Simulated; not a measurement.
**Energy landscape near a TaTi₃ structure**

Level of theory: DFT PBEsol, scalar-relativistic, plane waves, PAW.

Cutoff 420 eV; k points 10×10×10 on the computed 4-atom cell (Γ-centred); Gaussian smearing, width 0.10 eV; no spin polarisation.

Reference cell:

```
Ti Ta
1.0
     4.13305    0.00000    0.00000
     0.00000    4.13305    0.00000
     0.00000    0.00000    4.13305
Ti Ta
3 1
Direct
  0.00000 0.50000 0.50000
  0.50000 0.00000 0.50000
  0.50000 0.50000 0.00000
  0.00000 0.00000 0.00000
```

Each variant moves atoms of this cell by the vectors given, if any (Å), and then applies a symmetric strain (tensor components, Cartesian axes). The reference cell isn't relaxed at this level. Energies are per atom at zero smearing, counted from the lowest variant. Pressure is positive in compression.

1. strain (xx yy zz yz xz xy, %) -1.26 -0.88 -1.26 -1.04 2.00 1.04; moves: Ti1 (0.182, -0.153, -0.027); Ti2 (-0.245, 0.000, -0.245); Ti3 (-0.027, 0.153, 0.182); Ta4 (0.089, 0.000, 0.089)
2. no strain; moves: Ti2 (0.000, 0.000, 0.225)
3. strain (xx yy zz yz xz xy, %) 3.22 3.22 3.22 0.00 0.00 0.00

```
result  ΔE (meV/atom) P (GPa) largest force (eV/Å)
     A            0.0    -4.03                  1.35
     B          270.8     7.66                  3.75
     C           74.5   -14.42                  0.00
```

Which variant gave which result?

A is 2, B is 1, C is 3. The pressure falls as the cell grows: from the smallest volume to the largest the variants are 1, 2, 3.

Spin–orbit coupling is left out, which can shift energies with elements as heavy as these.

Cost: 3 timed runs behind this (PBEsol single point; inputs of 4 atoms) needed 14 to 90 s of wall time each, on one thread (processor not recorded). Launch command: `dft run input.yaml --threads 1 --pin off --max-ram 1331MiB --backend cpu --events-out ev --progress --plain --runs-dir out`. The program was a development build.
